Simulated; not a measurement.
AlNi₃:
```
CELL_PARAMETERS angstrom
      3.56679     0.00000     0.00000
      0.00000     3.56679     0.00000
      0.00000     0.00000     3.56679
ATOMIC_POSITIONS crystal
  Al 0.00000 0.00000 0.00000
  Ni 0.00000 0.50000 0.50000
  Ni 0.50000 0.00000 0.50000
  Ni 0.50000 0.50000 0.00000
```
The run started spin-polarised and ended ferromagnetic.

Relaxed with PBE. Special points in fractions of this cell's reciprocal vectors: Γ (0.000, 0.000, 0.000); X (0.000, 0.500, 0.000); M (0.500, 0.500, 0.000); R (0.500, 0.500, 0.500).

### Question
List the band energies nearest the Fermi level at these points for plane-wave PAW PBE.

### Answer
In eV from the Fermi level; about four levels below and three above (degenerate sets whole), none deeper than 8.9 eV; … stands for higher levels left out; points with the same levels are listed once.

| k | below | above |
|---|---|---|
| Γ ↑ | -0.27 -0.10 -0.10 -0.10 | 0.81 0.81 0.81 |
| X ↑ | -1.17 -1.05 -0.51 -0.10 | 5.44 5.44 5.50 5.50 |
| M ↑ | -1.21 -1.00 -0.96 -0.59 | 0.80 0.80 8.07 8.07 8.07 |
| R ↑ | -0.27 -0.27 -0.27 -0.24 | 3.33 … |
| Γ ↓ | -1.15 -1.15 -1.15 -0.39 -0.39 | 0.02 0.36 0.36 0.36 |
| X ↓ | -0.91 -0.91 -0.81 -0.32 | 0.36 5.50 5.50 |
| M ↓ | -1.09 -0.77 -0.57 -0.44 | 1.11 1.11 8.09 |
| R ↓ | -1.15 -1.15 -1.15 -0.87 -0.87 -0.27 | 0.12 0.12 0.12 |

Space group Pm-3m (Cu3Au type). Symmetry was held in the PBE relaxation. The final state is ferromagnetic, the only order run, not a proven ground state.

Potentials: the later of the program's two PAW sets.
